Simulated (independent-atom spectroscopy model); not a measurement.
X-ray reflectivity of TiN / PbS / MgO

Model calculation of the specular X-ray reflectivity by Parratt recursion with Névot-Croce roughness and Henke factors; no beam divergence or background; θ is the grazing angle of incidence, not 2θ. Photon energy 17479.3 eV; layers from the top.

```
layer  density (g/cm³)  thickness (nm)  roughness of its top (nm)
  TiN             5.03            26.9                       0.41
  PbS             6.63            3.98                       0.82
  MgO             3.58       substrate                       0.87
```

```tsv
θ (°)	log₁₀ R
0.06	-0.01
0.07	-0.01
0.08	-0.01
0.09	-0.01
0.1	-0.01
0.11	-0.02
0.12	-0.02
0.13	-0.03
0.14	-0.06
0.15	-0.23
0.16	-1.35
0.17	-0.77
0.18	-0.87
0.19	-1.48
0.2	-1.98
0.21	-1.44
0.22	-1.36
0.23	-1.57
0.24	-2.10
0.25	-2.57
0.26	-2.08
0.27	-1.88
0.28	-1.93
0.29	-2.21
0.3	-2.72
0.31	-2.86
0.32	-2.50
0.33	-2.35
0.34	-2.40
0.35	-2.63
0.36	-2.99
0.37	-3.13
0.38	-2.92
0.39	-2.79
0.4	-2.82
0.41	-2.97
0.42	-3.21
0.43	-3.33
0.44	-3.25
0.45	-3.17
0.46	-3.18
0.47	-3.30
0.48	-3.45
0.49	-3.53
0.5	-3.49
0.51	-3.45
0.52	-3.48
0.53	-3.59
0.54	-3.73
0.55	-3.78
0.56	-3.73
0.57	-3.68
0.58	-3.70
0.59	-3.81
0.6	-3.96
0.61	-4.05
0.62	-4.01
0.63	-3.93
0.64	-3.91
0.65	-3.98
```

The reflectivity stays below one half from 0.16° on. Away from its ends the grid shows 9 minima deeper than 0.02 in log₁₀ R, and log₁₀ R is -4.0 at 0.65°.
